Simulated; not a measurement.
A generator proposed this cell of NbB2.

```yaml
crystal:
  lattice:
    - [3.10808, 0.00000, 0.00000]
    - [-1.55404, 2.69168, 0.00000]
    - [0.00000, 0.00000, 3.35168]
  atoms:
    - { symbol: Nb, position: [0.00000, 0.00000, 0.00000] }
    - { symbol: B, position: [0.33333, 0.66667, 0.61061] }
    - { symbol: B, position: [0.66667, 0.33333, 0.38939] }
```

Theory: DFT PBE, scalar-relativistic, plane waves, PAW. Settings: cutoff 420 eV, Γ-centred mesh 6×6×6 on the computed 3-atom cell, Gaussian smearing of 0.10 eV; no spin polarisation.

Energies over the elements count from the elements' standard structures at the same level, with no fitted energy shifts.

Question: What does a single point on this coarse mesh give?

Answer: The pressure is 15.6 GPa (the mean over three directions, positive in compression), the largest force is 4.83 eV/Å, and the energy is −0.16 eV/atom against the elements. The shortest distance is 1.94 Å.

Question: How much does it gain on relaxing, and where does it end?

Answer: Relaxing gains about 0.57 eV/atom (the start's value is from the coarse mesh, so the gain is rough) in 11 ionic steps and ends at −0.73 eV/atom on the finer mesh. The symmetry goes from P-3m1 (No. 164) to P6/mmm (No. 191). The end has the AlB2 type. The volume per atom shrinks by 0.7 %, from 9.3 to 9.3 Å³. The shortest distance goes from 1.94 Å (B–B) to 1.79 Å (B–B). Conventional cell: a = 3.109 Å, c = 3.327 Å. Nb has 12 B at 2.45 Å; around B lie 3 B at 1.79 Å and 6 Nb at 2.45 Å.

The last run used an 18×18×14 mesh (in the run's order of axes) for its 3-atom cell and Gaussian smearing of 0.10 eV. The relaxation can't lower the symmetry of the start. A structure relaxed within its symmetry needn't be a true minimum.

Wall-clock times with 3 atoms in the input, where recorded: PBE single point (2 runs), 1.2 to 3.5 s each; PBE cell relaxation (2 runs), 10 to 36 s each. They ran on one thread of Intel Xeon at 2.7 GHz. Launch command: `dft run input.yaml --threads 1 --pin off --max-ram 2560MiB --backend cpu --events-out ev --progress --plain --runs-dir out`. The times give a sense of scale, and aren't a controlled comparison. The hosts were shared with other jobs. The program was a development build.
